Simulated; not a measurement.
**TiGe: computed property card**

TiGe:
```xyz
2
Lattice="2.9725 0.0000 0.0000 -1.4862 2.5742 0.0000 0.0000 0.0000 4.2730" Properties=species:S:1:pos:R:3 pbc="T T T"
Ti     0.0000     0.0000     0.0000
Ge     1.4862     0.8581     2.1365
```

Space group P-6m2 (No. 187); conventional cell a = b = 2.972 Å, c = 4.273 Å, α = β = 90.00°, γ = 120.00°.

Method: PBE (plane waves, PAW). The cell and atoms are relaxed at this level. Other levels are named where they apply.

**Cell and energy**

```
Quantity                                                             Value
-----------------------------------------------------  -------------------
Volume per atom                                                   16.35 Å³
Density                                                         6.12 g/cm³
Formation energy from the elements (no fitted shifts)  -41 kJ/mol of atoms
```

**Electronic structure**

```
Item                                                                         Value
------------------------------------  --------------------------------------------
Electronic character                                             metallic (no gap)
Density of states at the Fermi level  0.75 states/eV per atom (mean over ±0.08 eV)
```

**Mechanics**

```
Quantity                               Result
----------------------------------  ---------
Bulk modulus (Birch–Murnaghan fit)  1170 kbar
Pressure derivative B′                    4.4
```

A made-up cell: these elements were put on the sites of a structure type; neither database checked (COD, Materials Project) lists it. Its standing as an ambient phase is unchecked. The cell was relaxed with PBE under the symmetry of its start; whether a distortion lowers the energy is not shown. The run is not spin-polarised. The references are the lowest solids computed at this level, not always the standard phases. Scalar-relativistic: spin–orbit coupling is off unless named, which matters more the heavier the elements.

Potentials: the later of the program's two PAW sets.
